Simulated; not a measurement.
TaAs₄Si₂:
```yaml
crystal:
  lattice:
    - [3.68725, 0.00000, 0.00000]
    - [-1.84362, 3.19325, 0.00000]
    - [0.00000, 0.00000, 46.00000]
  atoms:
    - { symbol: As, position: [0.33333, 0.66667, 0.39205] }
    - { symbol: Si, position: [0.66667, 0.33333, 0.41559] }
    - { symbol: As, position: [0.66667, 0.33333, 0.46668] }
    - { symbol: Ta, position: [0.00000, 0.00000, 0.50000] }
    - { symbol: As, position: [0.66667, 0.33333, 0.53332] }
    - { symbol: Si, position: [0.66667, 0.33333, 0.58441] }
    - { symbol: As, position: [0.33333, 0.66667, 0.60795] }
```
The layer is periodic in x and y and isolated along z.

Relaxed with PBE.

**Question.** Decompose the optical modes at Γ and say which are infrared and Raman allowed.

**Answer.** Point group -6m2: 3A1' + 3A2'' + 3E' + 3E''. Infrared: A2'', E'. Raman: A1', E', E''.

**Question.** Assign frequencies (DFPT, plane-wave PAW PBE).

**Answer.** E'' 43, E' 60, A1' 104, A2'' 140, E'' 142, E' 215, A1' 252, A2'' 254, E'' 366, E' 368, A2'' 446, A1' 447 cm⁻¹.

Space group P-6m2 (MA2Z4 (prismatic core, outer Z over the empty site)-type). The layer was typed in or built on a layer type; whether it exists free-standing was not checked. The PBE relaxation kept the symmetry of its start; its stability against distortions is not shown here. The workflow began spin-polarised and lost its moments. The phonons are those of the non-magnetic state. The cell computed holds one Ta atom, so no antiferromagnetic order was within reach. As this level gives no gap, phonon frequencies hold no LO–TO term and depend on the k-mesh and smearing (Fermi–Dirac, 0.1 eV here). Spin–orbit coupling is left out wherever it is not named.

Potentials: the later of the program's two PAW sets.
